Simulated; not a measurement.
A starting guess for YbGe₂:

```
CELL_PARAMETERS angstrom
     -1.83696     1.83696     4.49605
      1.83696    -1.83696     4.49605
      1.83696     1.83696    -4.49605
ATOMIC_POSITIONS crystal
  Yb 0.00000 0.00000 0.00000
  Ge 0.33530 0.33530 0.00000
  Ge 0.66470 0.66470 0.00000
```
Starting moments (μB, in the order of the atoms Yb Ge Ge): 1.0 0.0 0.0.

Problem. What pressure and largest force component does plane-wave PAW PBE find here?

Solution. 5.8 GPa and 0.76 eV/Å.

Problem. Cell and atoms are relaxed under the start's symmetry. What changes?

Solution. The volume grows by 6.0 % and the energy changes by -206 meV/atom; space group I4/mmm. Structure at the end of this first relaxation, on a coarse k-mesh:
```
CELL_PARAMETERS angstrom
     -1.77267     1.77267     5.11674
      1.77267    -1.77267     5.11674
      1.77267     1.77267    -5.11674
ATOMIC_POSITIONS crystal
  Yb 0.00000 0.00000 0.00000
  Ge 0.30491 0.30491 0.00000
  Ge 0.69509 0.69509 0.00000
```

The cell is a constructed one: a structure type filled with these elements; neither database checked (COD, Materials Project) lists it. Whether it is the stable phase at ambient conditions was not checked. The cell was relaxed with PBE under the symmetry of its start; its stability against distortions is not shown here. The workflow began spin-polarised and lost its moments. The 4f shell is in the valence. No Hubbard U is applied. Scalar-relativistic: spin–orbit coupling is off unless named, which matters more the heavier the elements.

Potentials: the later of the program's two PAW sets.
